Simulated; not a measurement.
The calculation used DFT PBE, scalar-relativistic, plane waves, PAW. All cells share a 420 eV cutoff and Γ-centred k meshes spaced at most about 0.3 Å⁻¹ (2π included). No spin polarisation.

All energies are static (0 K, no zero-point motion).

Compare these two cells of LiGeBr3, each relaxed at this level.

A.

Space group P4/mbm (No. 127). a = 7.557 Å, b = 7.557 Å, c = 5.371 Å, α = 90.00°, β = 90.00°, γ = 90.00°
| atom | site | symmetry | x | y | z |
| --- | --- | --- | --- | --- | --- |
| Li | 2c | m.mm | 0.0000 | 0.5000 | 0.5000 |
| Ge | 2a | 4/m.. | 0.5000 | 0.5000 | 0.0000 |
| Br | 4g | m.2m | 0.8356 | 0.3356 | 0.0000 |
| Br | 2b | 4/m.. | 0.5000 | 0.5000 | 0.5000 |

B.

Space group Pm-3m (No. 221). a = 5.487 Å, b = 5.487 Å, c = 5.487 Å, α = 90.00°, β = 90.00°, γ = 90.00°
```
atom  site  symmetry       x       y       z
  Li    1b      m-3m  0.5000  0.5000  0.5000
  Ge    1a      m-3m  0.0000  0.0000  0.0000
  Br    3d    4/mm.m  0.5000  0.0000  0.0000
```

**Question.** Which would you expect to be lower, and how large is the difference?

**Answer.** A is lower, by 81 meV/atom. A has space group P4/mbm (No. 127), 30.7 Å³/atom and a gap of 0.99 eV on its mesh; B has the cubic perovskite type, space group Pm-3m (No. 221), 33.0 Å³/atom and a gap of 0.47 eV. Counting Br atoms around Ge and Li (those within 1.25 times the shortest such distance or 1.15 times the sum of covalent radii; a plus sign parts nearer from farther groups; the shortest distance is added where it is long for a bond), A has Li 4+4 from 3.2 Å, Ge 6 and B has Li 12 from 3.9 Å, Ge 6. The denser one is the lower, and pressure would at first widen the difference. In A, Li has 4 Br at 3.21 Å and 4 Br at 3.78 Å; around Ge lie 6 Br at 2.69–2.82 Å; Br on a site of symmetry m2m has 2 Ge at 2.82 Å and 2 Li at 3.21 Å; 1 more site not described. In B, Li has 12 Br at 3.88 Å (long contacts); Ge is surrounded by 6 Br at 2.74 Å; around Br lie 2 Ge at 2.74 Å, 4 Li at 3.88 Å and 8 Br at 3.88 Å. Both come from invented guesses.

Kohn–Sham gaps at this level usually fall short of measured ones. Cells relaxed within their symmetry can be saddle points.
